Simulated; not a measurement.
**RaSi₂ (space group P-3m1, from a cell of BaSi2)**

Method: PBE, scalar-relativistic; no spin polarisation; PAW, 600 eV, 10×10×6 k-mesh, Gaussian smearing of 0.05 eV. The datasets are the program's generated set soft_2.

```cif
data_structure
_symmetry_space_group_name_H-M 'P 1'
_symmetry_Int_Tables_number 1
_cell_length_a 4.1004
_cell_length_b 4.1004
_cell_length_c 5.6078
_cell_angle_alpha 90.000
_cell_angle_beta 90.000
_cell_angle_gamma 120.000
_cell_volume 81.65
loop_
_atom_site_label
_atom_site_type_symbol
_atom_site_fract_x
_atom_site_fract_y
_atom_site_fract_z
_atom_site_occupancy
Ra1 Ra 0.00000 0.00000 0.00000 1
Si1 Si 0.33333 0.66667 0.43556 1
Si2 Si 0.66667 0.33333 0.56444 1
```

The start was a prototype's sites filled with these elements, not a measured cell.

The cell above was scaled in volume, and shape and atoms were relaxed at each volume within its symmetry. Energies are counted from the cell above.

Cell and atoms are those of this level's equilibrium.

```tsv
V (Å³/atom)	ΔE (meV/atom)	P (GPa)
25.72	12.2	2.8
26.13	?	?
26.67	1.4	0.9
27.22	0.0	0.0
27.76	1.3	-0.8
28.31	5.3	-1.6
29.12	16.3	-2.7
29.94	32.3	-3.6
```

Problem. Fill in the withheld row.

Solution. ΔE (meV/atom): 6.1, P (GPa): 1.9.

Problem. What do the points give for the equilibrium volume, the bulk modulus and its pressure derivative (third-order Birch–Murnaghan)?

Solution. V0 = 27.23 Å³/atom, B0 = 44 GPa, B0′ isn't fixed: the energies give 2.9, and a fit of the pressures differs by over 0.35.

B0·V0 = 43.6 GPa × 27.23 Å³ = 7.42 eV/atom sets the scale: near the minimum ΔE ≈ ½ B0 V0 x², with x = V/V0 − 1, and a pressure of 0.4 GPa squeezes the volume by about 1 %. At the ends of the curve: x = −5.5 % predicts 11.4 meV/atom and the run gives 12.2; x = +10.0 % predicts 36.7 meV/atom and the run gives 32.3. The curve is steeper than the parabola on the compressed side and flatter on the expanded side: the bulk modulus rises with pressure.

Scalar-relativistic only: spin–orbit splittings of the heavy atoms' levels are missing. The run is a metal.

Wall-clock times with 3 atoms in the input, where recorded: PBE fixed-volume relaxation (7 runs), 16 to 30 s each; PBE single point, 52 s. They ran on 2 threads (processor not recorded). Launch command: `dft run input.yaml --threads 2 --pin off --max-ram 3072MiB --backend cpu --events-out ev --progress --plain --runs-dir out`. Each time covers all that its run computed. The program was a development build.
